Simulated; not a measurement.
ReS$_{2}$:
```xyz
3
Lattice="1.5503 0.8951 7.1219 -1.5503 0.8951 7.1219 0.0000 -1.7901 7.1219" Properties=species:S:1:pos:R:3 pbc="T T T"
Re     0.0000     0.0000     0.0000
S      0.0000     0.0000     5.4909
S      0.0000     0.0000    15.8747
```

Relaxed with PBE. Special points in fractions of this cell's reciprocal vectors: Γ (0.000, 0.000, 0.000); T (0.500, 0.500, 0.500); H2 (0.823, 0.177, 0.500); H0 (0.500, -0.177, 0.177); L (0.500, 0.000, 0.000); S0 (0.339, -0.339, 0.000); S2 (0.661, 0.000, 0.339); F (0.500, 0.000, 0.500).

Question: List the band energies nearest the Fermi level at these points for plane-wave PAW PBE.

Answer: In eV from the Fermi level; about four levels below and three above (degenerate sets whole), none deeper than 8.9 eV; points with the same levels are listed once.

```
k                     below           above
--  -----------------------  --------------
Γ   -1.56 -1.56 -0.10 -0.10  2.99 2.99 4.88
T   -1.56 -1.56 -0.11 -0.11  3.01 3.01 5.66
H2  -4.39 -4.22 -0.27 -0.05  0.38 2.86 2.98
L   -4.48 -3.26 -2.99 -1.67  0.81 1.43 3.05
S0  -4.47 -4.24 -0.23 -0.04  0.33 2.92 2.92
F   -4.47 -3.30 -3.02 -1.71  0.81 1.34 3.14
```

Space group R-3m. The cell is a constructed one: a structure type filled with these elements; neither database checked (COD, Materials Project) lists it. Whether it is the stable phase at ambient conditions was not checked. Symmetry was held in the PBE relaxation; its stability against distortions is not shown here. No spin polarisation was allowed. A crystal of weakly bound layers computed without a dispersion correction: the cell and the soft elastic constants depend strongly on that. With an odd number of electrons in the cell and no spin polarisation, the count alone makes it a metal. Scalar-relativistic: spin–orbit coupling is off unless named, which matters more the heavier the elements.

Potentials: the later of the program's two PAW sets.
